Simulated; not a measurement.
**Is this Sn₃GeO stable against decomposition?**

Method: DFT PBE, scalar-relativistic, plane waves, PAW. All cells share a 420 eV cutoff and Γ-centred k meshes spaced at most about 0.3 Å⁻¹ (about 0.25 or finer for metals, 2π included). No spin polarisation.

The zero of energy is the elements' standard structures at the same level (O₂ as a molecule); no fitted shifts are applied. The references include grey tin.

All energies are static (0 K, no zero-point motion). No dispersion correction is applied, so the spacing and binding between layers, chains or molecules are poorly described (SnO P4/nmm).

The competitors are the elements and 11 reference phases of this chemical system (from databases or known types, among them GeO2, Sn2Ge, Sn2O, Sn3Ge, Sn3O, Sn3O4, SnGe, SnGe2), relaxed at the same level; other known phases may be missing.

The candidate was reached from: Ag3SI type (R3).

```cif
data_structure
_symmetry_space_group_name_H-M 'R3:H'
_symmetry_Int_Tables_number 146
_cell_length_a 6.8493
_cell_length_b 6.8493
_cell_length_c 8.9009
_cell_angle_alpha 90.000
_cell_angle_beta 90.000
_cell_angle_gamma 120.000
_cell_volume 361.63
loop_
_atom_site_label
_atom_site_type_symbol
_atom_site_symmetry_multiplicity
_atom_site_Wyckoff_symbol
_atom_site_fract_x
_atom_site_fract_y
_atom_site_fract_z
_atom_site_occupancy
Sn1 Sn 9 b 0.42344 0.02542 0.13300 1
Ge1 Ge 3 a 0.33333 0.66667 0.83838 1
O1 O 3 a 0.33333 0.66667 0.06487 1
```

**Question.** Where does it stand against these competitors?

**Answer.** Not stable. Its formation energy is -0.296 eV/atom. The lowest competing mixture at this composition is this:

| phase | space group | source | share of atoms | ΔE_f (eV/atom) |
| --- | --- | --- | --- | --- |
| Sn | - | element | 0.4000 | 0.000 |
| Ge | - | element | 0.2000 | -0.0032 |
| SnO | P4/nmm (No. 129) | COD | 0.4000 | -1.261 |

The lowest database cell of Ge (-0.0032) lies slightly below the reference, hence the non-zero entry.

The mixture lies at -0.505 eV/atom, and the candidate lies 0.21 eV/atom above it. The candidate matches no cell in the subsets of the Crystallography Open Database and the Materials Project at hand. A phase this far over the hull is unlikely to be made.
